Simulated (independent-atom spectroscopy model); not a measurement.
Peak areas are calculated for a homogeneous solid (computed cross sections, dipole angular factors, TPP-2M paths, tabulated binding energies of the elements, no chemical shifts). The TPP-2M gap parameter is set to 0, which shortens the paths if the solid is an insulator. Listed are full shells bound by more than 14 eV, with kinetic energy above 150 eV and area above 1 % of the strongest (a doublet is listed only if both partners pass the cuts on binding and kinetic energy, and then whole if its stronger partner passes 1 %); Auger lines and the 2s levels of N, O and F are left out, and shallow levels are bands in real solids. Conditions: photon energy 1486.7 eV, 60° between source and analyser; density 6.148 g/cm³.

Problem. Every element of the compound shows at least one peak. Which elements are present, and in what ratio?

| binding energy (eV) | relative intensity |
| --- | --- |
| 16.8 | 3.2 |
| 19.3 | 1.6 |
| 30.5 | 1.3 |
| 31.4 | 35.9 |
| 33.6 | 28.3 |
| 34.3 | 1.6 |
| 36.8 | 5.5 |
| 45.3 | 2.5 |
| 49.3 | 2.2 |
| 63.5 | 2.9 |
| 75.6 | 2.6 |
| 88.6 | 3.9 |
| 102.5 | 24.8 |
| 105.3 | 17.2 |
| 196.0 | 18.1 |
| 205.8 | 8.7 |
| 243.5 | 57.4 |
| 255.9 | 39.3 |
| 274.7 | 7.2 |
| 423.6 | 27.9 |
| 490.4 | 10.8 |
| 532.0 | 88.8 |
| 594.1 | 8.9 |
| 836.0 | 100.0 |
| 853.0 | 67.8 |
| 1070.8 | 24.5 |
| 1128.0 | 30.3 |
| 1209.0 | 11.7 |
| 1303.0 | 20.0 |

In this model the signal per atom, relative to the largest, is 1.00 for the peak at 836.0, 0.245 for the peak at 1070.8, 0.574 for the peak at 243.5, 0.200 for the peak at 1303.0, 0.148 for the peak at 532.0.

Solution. NaLaMgWO₆. Assignments: 16.8 La 5p3/2, 19.3 La 5p1/2, 30.5 Na 2p, 31.4 W 4f7/2, 33.6 W 4f5/2, 34.3 La 5s, 36.8 W 5p3/2, 45.3 W 5p1/2, 49.3 Mg 2p, 63.5 Na 2s, 75.6 W 5s, 88.6 Mg 2s, 102.5 La 4d5/2, 105.3 La 4d3/2, 196.0 La 4p3/2, 205.8 La 4p1/2, 243.5 W 4d5/2, 255.9 W 4d3/2, 274.7 La 4s, 423.6 W 4p3/2, 490.4 W 4p1/2, 532.0 O 1s, 594.1 W 4s, 836.0 La 3d5/2, 853.0 La 3d3/2, 1070.8 Na 1s, 1128.0 La 3p3/2, 1209.0 La 3p1/2, 1303.0 Mg 1s. Intensity over signal per atom gives La 100.0/1.00 ≈ 100, Na 24.5/0.245 ≈ 100, W 57.4/0.574 ≈ 100, Mg 20.0/0.200 ≈ 100, O 88.8/0.148 ≈ 600, in the ratio 1 : 1 : 1 : 1 : 6.
